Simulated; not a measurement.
**Question.** Monolayer Hf2NS2 (M2XT2 MXene (fcc sites)-type, P-3m1 in the vacuum cell, 5 atoms) is relaxed with the unnamed program at the r²SCAN+D4 level (PAW). What in-plane lattice and thickness result?

**Answer.** a = 3.397 Å; 5.63 Å between the outermost nuclei.

Electronic character: metallic. Work function: 5.62 eV. Bader charges: S -1.09, Hf +2.09, N -1.98 e.

The layer was typed in or built on a layer type; whether it exists free-standing was not checked. The r²SCAN+D4 relaxation kept the symmetry of its start; its stability against distortions is not shown here. The workflow began spin-polarised and lost its moments. Spin–orbit coupling is left out wherever it is not named.

Potentials: the later of the program's two PAW sets.
